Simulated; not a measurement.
ZnCdO₂ as one 4-atom ordering (P3m1) on the wurtzite lattice, relaxed with r2SCAN, was run in a PAW code under altered settings. All numbers are computed, without spin polarisation but where a row says otherwise.

```
CELL_PARAMETERS angstrom
3.38050 0.00000 0.00000
-1.69025 2.92760 0.00000
0.00000 0.00000 5.62314
ATOMIC_POSITIONS crystal
Zn 0.33333 0.66667 0.00004
Cd 0.66667 0.33333 0.50733
O 0.33333 0.66667 0.34435
O 0.66667 0.33333 0.89828
```

The base run's other keys:
```yaml
kpoints:
  mp_grid: { grid: [6, 6, 2] }
hamiltonian:
  xc: hse06
scf:
  occupations: { method: fermi_dirac, width: 0.02 }
  n_extra_bands: 5
```

It takes 25 iterations with 1099 plane waves at 420 eV and 14 k points, and leaves a mean stress of +0.75 GPa. The gap over this mesh is 1.491 eV. It ran on 4 threads of Arm Neoverse N1, on a shared host.

Outcomes, with energy and stress as changes against the base:
```csv
setting,outcome,ΔF (meV/atom),Δ mean stress (GPa),gap on the mesh (eV),iterations,wall time
"PBE hybrid, exx coeff 0.05, unscreened",converged,–,+3.1,0.449,22,24 s
"PBE hybrid, exx coeff 0.05, omega 0.2078 1/Å",converged,–,+3.1,0.323,23,24 s
"PBE hybrid, exx coeff 1.5, omega 0.5 1/Å",refused,–,–,–,–,0.04 s
scf.convergence.dr2_threshold: 1e-12,converged,0.0,0.0,1.491,34,28 s
```
A dash marks a value that wasn't obtained or can't be compared. Stress is positive in compression. The base took 28 s. The base's mesh is coarse for a hybrid, so its own values aren't converged.

- PBE hybrid, exx coeff 0.05, unscreened. That is 5 % exact exchange, at all ranges, against HSE06's 25 % screened at 0.208 1/Å. The mean stress moves by +3.1 GPa and the gap on the mesh by -1.043 eV (to 0.449). Totals of different functionals aren't comparable.
- PBE hybrid, exx coeff 0.05, omega 0.2078 1/Å. That is 5 % exact exchange, screened with ω = 0.2078 1/Å, against HSE06's 25 % screened at 0.208 1/Å. The mean stress moves by +3.1 GPa and the gap on the mesh by -1.169 eV (to 0.323). Totals of different functionals aren't comparable.
- PBE hybrid, exx coeff 1.5, omega 0.5 1/Å. The input is refused before any iteration. Error: invalid value for `hamiltonian.xc.exx.coeff`: must be finite and in (0, 1]; got 1.5

Within 1 meV an atom, 0.1 GPa and 0.005 eV of the base stay: scf.convergence.dr2_threshold: 1e-12.

Spin-orbit coupling is left out.

The stress of a hybrid is loosely converged in these runs.

The meshes of the hybrids are coarse, so their gaps aren't converged to the digits shown.
